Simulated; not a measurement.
BeF$_{2}$:
```
CELL_PARAMETERS angstrom
      4.67917     0.00000     0.00000
     -2.33958     4.05228     0.00000
      0.00000     0.00000     5.13661
ATOMIC_POSITIONS crystal
  Be 0.46303 0.00000 0.33333
  Be 0.00000 0.46303 0.66667
  Be 0.53697 0.53697 0.00000
  F  0.41260 0.27889 0.22289
  F  0.72111 0.13371 0.55622
  F  0.86629 0.58740 0.88956
  F  0.27889 0.41260 0.77711
  F  0.13371 0.72111 0.44378
  F  0.58740 0.86629 0.11044
```

Relaxed with r²SCAN.

### Question
Give charges and volumes of the independent atoms from Bader basins, DFT-r²SCAN with PAW potentials.

### Answer


```csv
atom,Bader charge (e),Bader volume (Å³)
Be1,+1.79,1.3
F4,-0.90,15.6
```

Space group P3_121. The workflow started from an entry of the Crystallography Open Database (COD), which files this formula under 4 space groups. Whether it is the stable phase at ambient conditions was not checked. The cell was relaxed with r²SCAN under the symmetry of its start; whether a distortion lowers the energy is not shown.

Potentials: the later of the program's two PAW sets.
